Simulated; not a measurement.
# Li$_{3}$Sn (Fm-3m), a sublattice moved along a line

Computed with DFT PBEsol, scalar-relativistic, plane waves, PAW. Settings: plane waves to 420 eV, k-mesh 12×12×12 (Γ-centred), Gaussian smearing 0.15 eV. No spin polarisation. Energies are free energies at this smearing, counted from the undisturbed cell; pressure is positive in compression.

Reference structure (relaxed at this level; it needn't be the usual structure):

```
CELL_PARAMETERS angstrom
0.00000 3.25385 3.25385
3.25385 0.00000 3.25385
3.25385 3.25385 0.00000
ATOMIC_POSITIONS crystal
Li 0.25000 0.25000 0.25000
Li 0.75000 0.75000 0.75000
Li 0.50000 0.50000 0.50000
Sn 0.00000 0.00000 0.00000
```

Every Sn atom is moved by x along the Cartesian unit vector (0.000, 0.000, 1.000); the cell and all other atoms stay fixed. The cell is metallic on the mesh throughout.

| x (Å) | ΔE (meV/cell) | force along x on the moved atoms (eV/Å) | pressure (GPa) |
| --- | --- | --- | --- |
| -0.3000 | 172.5 | 1.15 | 0.9 |
| -0.1500 | 43.2 | 0.58 | 0.2 |
| 0.0000 | 0.0 | 0.00 | 0.0 |
| 0.0750 | 10.8 | -0.29 | 0.1 |
| 0.2250 | ? | -0.86 | ? |

Give the withheld values.

ΔE (meV/cell) at x (Å) = 0.2250: 97.1; pressure (GPa) at x (Å) = 0.2250: 0.5.

Cost: 5 of the runs behind this (PBEsol single point; inputs of 4 atoms) took 5.5 to 23 s of wall time each (median 23 s), on one thread (processor not recorded). The program was a development build.
